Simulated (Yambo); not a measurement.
## Optical response of CdCl2 monolayer

```
CdCl2
1.0
    3.81565     0.00000     0.00000
   -1.90782     3.30445     0.00000
    0.00000     0.00000    15.90000
Cl Cd
2 1
Cartesian
  1.90782   1.10148   1.42938
  0.00000   2.20296  -1.42938
  0.00000   0.00000   0.00000
```

Yambo, RPA with local fields on PBEsol bands; 18×18×1 mesh, 53 bands, 2 Ry local-field block, 0.2 eV broadening; field along x.

| E (eV) | Im α (Å) | Re α (Å) | Im α, independent particles |
|---|---|---|---|
| 0.0 | 0.00 | 1.17 | 0.00 |
| 0.4 | 0.00 | 1.17 | 0.00 |
| 0.8 | 0.01 | 1.18 | 0.01 |
| 1.1 | 0.01 | 1.19 | 0.01 |
| 1.5 | 0.01 | 1.22 | 0.02 |
| 1.9 | 0.02 | 1.24 | 0.02 |
| 2.2 | 0.02 | 1.28 | 0.03 |
| 2.6 | 0.03 | 1.33 | 0.04 |
| 3.0 | 0.04 | 1.40 | 0.05 |
| 3.4 | 0.06 | 1.49 | 0.07 |
| 3.8 | 0.09 | 1.62 | 0.10 |
| 4.1 | 0.16 | 1.81 | 0.18 |
| 4.5 | 0.41 | 2.07 | 0.43 |
| 4.9 | 0.86 | 1.98 | 0.88 |
| 5.2 | 0.95 | 1.83 | 1.00 |
| 5.6 | 0.95 | 1.86 | 1.07 |
| 6.0 | 1.32 | 2.20 | 1.63 |
| 6.4 | 2.30 | 1.84 | 2.93 |
| 6.8 | 2.15 | 1.29 | 2.64 |
| 7.1 | 2.89 | 0.99 | 3.59 |
| 7.5 | 2.46 | -0.11 | 2.93 |
| 7.9 | 1.52 | -0.65 | 1.64 |
| 8.2 | 1.07 | -0.27 | 1.30 |
| 8.6 | 0.88 | 0.05 | 1.19 |
| 9.0 | 0.94 | 0.34 | 1.50 |
| 9.4 | 1.18 | 0.31 | 1.93 |
| 9.8 | 1.32 | 0.34 | 2.20 |
| 10.1 | 1.36 | 0.02 | 2.04 |
| 10.5 | 1.25 | -0.03 | 1.92 |
| 10.9 | 1.30 | -0.15 | 1.78 |
| 11.2 | 1.19 | -0.22 | 1.57 |
| 11.6 | 1.12 | -0.34 | 1.32 |
| 12.0 | 0.97 | -0.42 | 1.10 |
| 12.4 | 0.80 | -0.39 | 0.93 |
| 12.8 | 0.76 | -0.20 | 0.99 |
| 13.1 | 0.90 | -0.31 | 1.00 |
| 13.5 | 0.75 | -0.44 | 0.80 |
| 13.9 | 0.63 | -0.37 | 0.72 |
| 14.2 | 0.62 | -0.26 | 0.77 |
| 14.6 | 0.65 | -0.30 | 0.74 |
| 15.0 | 0.62 | -0.33 | 0.68 |
| 15.4 | 0.59 | -0.32 | 0.66 |
| 15.8 | 0.59 | -0.31 | 0.66 |
| 16.1 | 0.58 | -0.38 | 0.59 |
| 16.5 | 0.52 | -0.44 | 0.51 |
| 16.9 | 0.42 | -0.42 | 0.43 |
| 17.2 | 0.36 | -0.37 | 0.37 |
| 17.6 | 0.34 | -0.33 | 0.38 |
| 18.0 | 0.32 | -0.32 | 0.37 |
| 18.4 | 0.27 | -0.28 | 0.34 |
| 18.8 | 0.28 | -0.21 | 0.34 |
| 19.1 | 0.31 | -0.17 | 0.35 |
| 19.5 | 0.35 | -0.18 | 0.32 |
| 19.9 | 0.37 | -0.20 | 0.29 |

α is the in-plane polarisability per area of the layer, a length; absorbance is 4πω Im α/c. Peak heights and small wiggles depend on the k mesh. Convergence of the RPA response with its 18×18×1 mesh was not tested. No excitonic effects at this level.

Spin-orbit coupling is not included.

Geometry relaxed with PBEsol.

This is a model layer cut from the bulk structure; whether it is stable on its own was not checked.
